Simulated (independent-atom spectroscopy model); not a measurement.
## Ta₂C: microprobe k-ratios

Material: Ta₂C, density 15.025 g/cm³ (from a cell in the Crystallography Open Database). Simulated microprobe data: single-scattering Monte Carlo (8000 tracks, Dirac elastic cross sections, Joy-Luo stopping), k-ratios against notional pure-element standards, absorption on the way out, no fluorescence or Coster-Kronig feeding. H to Be give no line. Absorption of lines under 1 keV comes from tables that are poor there, so their k-ratios are uncertain by tens of per cent; lines near an edge of the matrix are ill-defined too.

Beam 5 keV at normal incidence, take-off angle 52.5°.

| line | mass share (%) | k-ratio | k / mass fraction | escaping fraction | mean depth (nm) |
| --- | --- | --- | --- | --- | --- |
| Ta Mα | 96.8 | 0.930 | 0.96 | 0.96 | 20 |
| C Kα | 3.2 | 0.0391 | 1.22 | 0.56 | 26 |

Run: 1.2 s of CPU time on 1 thread of Intel(R) Xeon(R) Processor @ 2.60GHz (shared host), peak memory 0.87 GiB. The time includes the standards where they had not yet been cached.
